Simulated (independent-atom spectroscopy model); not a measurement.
Calculated: angle-resolved photoelectron peak ratio of a uniform film on a substrate, with effective attenuation lengths from TPP-2M inelastic mean free paths (nominal band gaps) corrected for elastic scattering by the single-scattering albedo, Dirac-Hartree-Slater cross sections, magic-angle geometry in the dipole approximation. Angles are from the surface normal. Film Be (1.76 g/cm³) on SiC (3.21 g/cm³), photon energy 9251.7 eV, peaks Be 1s (film) and Si 1s (substrate).

Attenuation lengths: 15.4 nm for the film peak in the film, 12.8 nm for the substrate peak in the film and 11.2 nm in the substrate.

Q: The model is R = R∞·[1 − exp(−d/(L_f cos θ))]/exp(−d/(L_s cos θ)), with L_f and L_s the lengths of the film and substrate peaks in the film, and R∞ = 0.01457 the ratio of the two bulk signals. How thick is the film?

```
emission angle (°)  film/substrate ratio
                 0                0.0229
                10                0.0235
                20                0.0254
                30                0.0293
                40                0.0366
                45                0.0426
                50                0.0516
                55                0.0657
```

A: d = 13 nm. At normal emission 1 − exp(−d/L_f) = 0.571 and exp(−d/L_s) = 0.363, which gives R ≈ 0.0229.
